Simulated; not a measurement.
ZrAg (rock salt, space group No. 225) under volume change, DFT-r²SCAN with PAW potentials, scaled uniformly.

```csv
V (Å³/atom),E − E(relaxed) (meV/atom),P (GPa)
20.362,66.4,11.50
21.033,27.8,7.02
21.704,6.6,3.22
22.376,0.0,0.00
23.047,5.9,-2.74
23.718,22.3,-5.05
24.389,47.7,-7.01
```

Task: What does a third-order Birch–Murnaghan fit give for V₀, B₀ and B′?

Result: V₀ = 22.38 Å³/atom, B₀ = 98.7 GPa, B′ = 4.5.

Space group Fm-3m (rock salt). The start of the workflow was typed in or built on a structure type; neither database checked (COD, Materials Project) lists it. COD files the formula under space group No. 129. Its standing as an ambient phase is unchecked. The r²SCAN relaxation kept the symmetry of its start. At this level the phase is mechanically unstable. No spin polarisation was allowed. Its formation energy is positive at this level.

Potentials: the earlier of the program's two PAW sets. The files were generated under PBE; for other functionals the program regenerates the frozen cores, and for LDA and PBEsol the local potential too.
